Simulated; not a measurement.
PbSe (rock salt)

```
CELL_PARAMETERS angstrom
      0.00000     3.05080     3.05080
      3.05080     0.00000     3.05080
      3.05080     3.05080     0.00000
ATOMIC_POSITIONS crystal
  Se 0.00000 0.00000 0.00000
  Pb 0.50000 0.50000 0.50000
```

Trigonal deformation path: ratio = (stretch along [111]) / (stretch normal to [111]), with the cubic cell at 1. The volume and, as far as symmetry lets them, the atoms relax at each ratio.

Method: PBEsol (plane waves to 420 eV, PAW, scalar-relativistic). E is the zero-smearing estimate. Meshes differ from point to point; differences under 0.01 eV/atom mean nothing. k meshes: 10×10×10, 9×9×9. PbSe was relaxed with its symmetry unable to fall. Spin-orbit coupling is left out, though Pb is heavy. The zero of ΔE is the cubic cell at ratio 1.

The scan covers ratio from 0.440 to 1.240 in 17 points.

Task: Which structure does the crystal take at the ratio 1/2?

Result: CsCl type, Pm-3m (No. 221).

Task: How far does the structure at ratio 1/2 lie above (+) or below (−) the one at ratio 1?

Result: 0.21 eV/atom.

(A scan under strain: stresses follow from slopes of the energy per volume, elastic moduli from its curvatures.)
